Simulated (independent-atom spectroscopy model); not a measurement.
Line intensities are computed for a thin foil, without absorption or detector efficiency. Only a fixed set of main lines is modelled (Kα, Kβ; from Sc Lℓ, Lη, Lα, Lβ1-4,6,15, Lγ1-3; from Gd Mα and Mβ, which are rough), and Siegbahn partners within 80 eV are merged at their weighted mean. Lines under 0.5 % are left out. Conditions: 80 keV beam, spectrum up to 20 keV.

Problem. Every element of the compound shows at least one peak. Which elements are present, and in what ratio?

| energy (keV) | relative intensity |
| --- | --- |
| 2.422 | 28.4 |
| 2.525 | 14.4 |
| 2.622 | 100.0 |
| 2.816 | 8.1 |
| 2.905 | 0.64 |
| 3.286 | 17.2 |
| 3.487 | 6.7 |
| 3.559 | 1.7 |
| 3.714 | 1.9 |
| 3.795 | 1.2 |
| 3.922 | 0.75 |
| 4.285 | 30.1 |
| 4.620 | 13.4 |
| 4.690 | 5.3 |
| 4.935 | 4.6 |
| 5.281 | 2.1 |
| 5.549 | 1.2 |
| 9.419 | 0.71 |
| 10.731 | 1.4 |
| 10.839 | 11.9 |
| 12.691 | 0.56 |
| 12.976 | 2.6 |
| 13.024 | 4.4 |
| 13.211 | 0.60 |
| 15.248 | 0.90 |

In this model the signal per atom, relative to the largest, is 1.00 for the peak at 2.422, 0.587 for the peak at 2.622, 0.604 for the peak at 3.286, 0.531 for the peak at 4.285.

Solution. Cs₂InBiCl₆. Assignments: 2.422 Bi Mα1,2, 2.525 Bi Mβ, 2.622 Cl Kα1,2, 2.816 Cl Kβ1,3, 2.905 In Lℓ, 3.286 In Lα1,2, 3.487 In Lβ1, 3.559 In Lβ3,4, 3.714 In Lβ2,15, 3.795 Cs Lℓ, 3.922 In Lγ1, 4.285 Cs Lα1,2, 4.620 Cs Lβ1, 4.690 Cs Lβ3,4, 4.935 Cs Lβ2,15, 5.281 Cs Lγ1, 5.549 Cs Lγ2,3, 9.419 Bi Lℓ, 10.731 Bi Lα2, 10.839 Bi Lα1, 12.691 Bi Lβ4, 12.976 Bi Lβ2,15, 13.024 Bi Lβ1, 13.211 Bi Lβ3, 15.248 Bi Lγ1. Intensity over signal per atom gives Bi 28.4/1.00 ≈ 28, Cl 100.0/0.587 ≈ 170, In 17.2/0.604 ≈ 28, Cs 30.1/0.531 ≈ 57, in the ratio 1 : 6 : 1 : 2.
